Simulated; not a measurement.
The relaxed structure here is a generated cell of TaAs: the first start was made by a random draw of sites in a space group, and the end was not matched to a known phase here, so it may be hypothetical. Known forms of TaAs include space group No. 109.

A relaxed structure of TaAs. Computed with PBE (plane waves to 420 eV, PAW, scalar-relativistic).

```cif
data_As4Ta4
_chemical_formula_sum 'As4 Ta4'
_space_group_name_H-M_alt 'P 1'
_space_group_IT_number 1
_cell_length_a 4.33282
_cell_length_b 4.33282
_cell_length_c 10.76655
_cell_angle_alpha 90.000
_cell_angle_beta 90.000
_cell_angle_gamma 120.000
loop_
_space_group_symop_operation_xyz
  'x, y, z'
loop_
_atom_site_label
_atom_site_type_symbol
_atom_site_fract_x
_atom_site_fract_y
_atom_site_fract_z
_atom_site_occupancy
As1 As 0.00000 0.00000 0.58152 1
As2 As 0.00000 0.00000 0.08152 1
As3 As 0.33333 0.66667 0.84423 1
As4 As 0.66667 0.33333 0.34423 1
Ta1 Ta 0.00000 0.00000 0.82752 1
Ta2 Ta 0.00000 0.00000 0.32752 1
Ta3 Ta 0.33333 0.66667 0.46939 1
Ta4 Ta 0.66667 0.33333 0.96939 1
```

Task: Find the space group and the Wyckoff positions (tolerance 0.01 Å).

Result: Space group P6₃mc (No. 186); a = b = 4.3328 Å, c = 10.7666 Å, α = β = 90.00°, γ = 120.00°

```csv
atom,site,symmetry,x,y,z
As,2a,3m.,0.0000,0.0000,0.0815
As,2b,3m.,0.6667,0.3333,0.3442
Ta,2a,3m.,0.0000,0.0000,0.3275
Ta,2b,3m.,0.3333,0.6667,0.4694
```

Task: Give the shortest distances between elements (the closest pairs, up to four, under 3.6 Å).

Result: As–Ta 2.51 Å; Ta–Ta 2.93 Å; As–As 3.58 Å.

The volume per atom comes out as 21.88 Å³ and the density is 9.71 g/cm³. The band gap is no gap (metallic). The density of states at the Fermi level is about 0.50 states/eV/atom (0.05 eV Fermi–Dirac broadening, 12×12×5 k-mesh).

No spin polarisation in the result.

The run could not lose the symmetry of its start: the end is stationary, and may be a saddle point rather than a minimum.
